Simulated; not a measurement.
**RaF2 (fluorite structure)**

The computed numbers are results of PBE, scalar-relativistic (no spin polarisation) in a plane-wave PAW code at 600 eV, Γ-centred 10×10×10 mesh, 0.05 eV Gaussian smearing. The datasets are the program's generated set soft_2.

```
Ra F
1.0
     0.00000    3.22110    3.22110
     3.22110    0.00000    3.22110
     3.22110    3.22110    0.00000
Ra F
1 2
Direct
  0.00000 0.00000 0.00000
  0.25000 0.25000 0.25000
  0.75000 0.75000 0.75000
```

The start was a prototype's sites filled with these elements; the Crystallography Open Database holds the compound in this structure.

Cell and atoms are those of this level's equilibrium.

Elastic constants come from the stress of slightly strained cells with relaxed atoms, in GPa, Voigt order xx, yy, zz, yz, xz, xy in the Cartesian frame of the vectors above.

```
77.2 35.2 35.2  0.0  0.0  0.0
35.2 77.2 35.2  0.0  0.0  0.0
35.2 35.2 77.2  0.0  0.0  0.0
 0.0  0.0  0.0 21.4  0.0  0.0
 0.0  0.0  0.0  0.0 21.4  0.0
 0.0  0.0  0.0  0.0  0.0 21.4
```

Task: Work out the Voigt, Reuss and Hill moduli.

Result: Voigt: K = (C11 + C22 + C33 + 2(C12 + C13 + C23))/9 = 49 GPa, G = (C11 + C22 + C33 − C12 − C13 − C23 + 3(C44 + C55 + C66))/15 = 21 GPa. Reuss, from the compliances S = C⁻¹: K = 49 GPa, G = 21 GPa. Hill means: K = 49 GPa, G = 21 GPa.

Task: And Young's modulus, Poisson's ratio, Pugh's ratio and the anisotropy?

Result: E = 9KG/(3K + G) = 56 GPa, ν = (3K − 2G)/(6K + 2G) = 0.31, K/G = 2.32 (over the 1.75 that Pugh's rule, made for metals, takes as the line between brittle and ductile), universal anisotropy index 5G_V/G_R + K_V/K_R − 6 = 0.00. The eigenvalues of C are 21, 21, 21, 42, 42, 148 GPa, all positive.

Task: What sound velocities and Debye temperature follow for a polycrystal?

Result: With a density of 6.559 g/cm³ (mean mass 88.0 u, 22.28 Å³/atom), K = 49.2 and G = 21.23 GPa from the unrounded constants, v_l = √((K + 4G/3)/ρ) = 3440 m/s and v_t = √(G/ρ) = 1800 m/s. The mean [(1/v_l³ + 2/v_t³)/3]^(−1/3) is 2010 m/s, and θ_D = (ħ/k_B)(6π²/V)^(1/3) v_m ≈ 210 K, with V the volume an atom. This is the low-temperature, elastic estimate.

For a cubic crystal three numbers say it all: C11 = 77.2, C12 = 35.2, C44 = 21.4 GPa. K = (C11 + 2C12)/3 = 49.2 GPa. The two shear moduli are C44 and C′ = (C11 − C12)/2 = 21.0 GPa, so Zener's ratio C44/C′ is 1.02: nearly isotropic. The Cauchy pressure C12 − C44 is 14 GPa; pair forces would make it zero if every atom sat on a centre of inversion, which isn't so here, so internal relaxation also enters.

The equation of state, an independent route, gives B0 = 49 GPa, against 49 GPa here.

 Spin–orbit coupling, which matters for such heavy elements, is left out.

Wall time of the runs with 3 atoms in the input, where recorded: PBE single point (8 runs), 8 to 36 s each; PBE elastic-constant run, 2.9 min. They ran on 2 threads (processor not recorded). Launch command: `dft run input.yaml --threads 2 --pin off --max-ram 2662MiB --backend cpu --events-out ev --progress --plain --runs-dir out`. This isn't a like-for-like benchmark. The program was a development build.
